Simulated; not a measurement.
# PbI2 (CdI2 type), scan of one atom of the cell

Starting cell, PbI₂ (CdI2 type):

```
CELL_PARAMETERS angstrom
      4.55930     0.00000     0.00000
     -2.27965     3.94847     0.00000
      0.00000     0.00000     6.97268
ATOMIC_POSITIONS crystal
  Pb 0.00000 0.00000 0.00000
  I  0.33333 0.66667 0.27092
  I  0.66667 0.33333 0.72908
```

In each cell atom 3 (I, nearest neighbour Pb at 3.240 Å; its periodic images, 4.6 Å or more away, move with it) moves by s·(0.000, 0.000, 1.000) (along Cartesian z), the rest being held.

Level of theory: PBE-D3(BJ) (plane waves to 420 eV, PAW, scalar-relativistic). k mesh 7×7×4 (Γ-centred), Fermi-Dirac smearing 0.05 eV. Energies are smeared free energies. Stress and pressure are positive under compression. F∥ is the force on the atom along that direction. PbI2 was relaxed with its symmetry unable to fall. Spin-orbit coupling is left out, though I and Pb are heavy. The PAW data are the program's earlier set. The zero of ΔE is the undisplaced structure.

```tsv
s (Å)	ΔE (meV/cell)	P (GPa)	F∥ (eV/Å)
-0.320	157.5	-1.40	0.926
-0.256	103.2	-1.20	0.770
-0.192	59.3	-0.97	0.598
-0.128	26.9	-0.68	0.412
-0.064	6.9	-0.36	0.213
0.000	0.0	0.00	0.001
0.064	7.0	0.40	-0.222
0.128	28.6	0.84	-0.453
0.192	65.2	1.31	-0.692
0.256	117.3	1.83	-0.936
0.320	185.1	2.38	-1.183
```

Key numbers:

```
Quantity                                                                                                                                                  Value
--------------------------------------------------------  -----------------------------------------------------------------------------------------------------
Energy at s = 0.320 Å                                                                                                                            185.1 meV/cell
Force along the line at s = -0.320 Å                                                                                                                 0.926 eV/Å
Symmetry of the curve                                                                                       not even: the positive side lies higher at ±0.320 Å
Shape of the curve                                                                               a single well with its minimum at or next to zero displacement
Force constant k = d²E/ds² at s = 0 (finite differences)                                                                                             3.40 eV/Å²
Harmonic estimate at the end of the scan                  ½ks² = 173.9 meV/cell against the computed 185.1 meV/cell, so the well is stiffer than harmonic there
```

(For displaced atoms, the force is minus the slope of the energy, and its curvature is a force constant, which sets phonon frequencies.)
